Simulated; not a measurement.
A generated cell, not matched to a known phase here, of BaCaO₃: P4mm (No. 99), tP5; a = b = 4.3654 Å, c = 4.5252 Å, α = β = γ = 90.00°; Ca 1b (0.500, 0.500, 0.445); Ba 1a (0.000, 0.000, 0.013); O 1b (0.500, 0.500, 0.943); O 2c (0.000, 0.500, 0.353). The numbers are results of PBEsol (plane waves to 420 eV, PAW, scalar-relativistic), not measurements. Element references, the lowest calculated here: Ca (Fm-3m), Ba (Im-3m), O (C2/m, ferromagnetic, forced by one molecule a cell; α-O2 is antiferromagnetic); gases are represented by their molecular solids.

Task: What formation energy of this P4mm form of BaCaO3 from the elements does PBEsol give?

Result: -1.91 eV/atom.

Task: How does this cell stand against the other phases calculated?

Result: It lies 0.34 eV/atom above their hull: BaCaO3 → BaO + CaO + O (CaO Fm-3m, O C2/m, BaO Fm-3m) releases that much. The known peroxide BaO2 is missing from this hull; BaO2 + CaO should lie lower still, so the true distance is larger than 0.34 eV/atom. A lower structure of this composition may exist.

Hull of the energies calculated here, no anion corrections, zero temperature, no zero-point energy; an uncalculated phase could lie lower. Values are rounded to 0.01 eV/atom. Not shown to be the ambient phase of their composition (a lower form may be missing, and a cell relaxed within its start's symmetry can be a saddle point): BaCaO3 (P4mm). Spin states reached: ferromagnetic, non-magnetic; non-magnetic ones ran without spin or lost their moments; spin orders were not searched systematically.
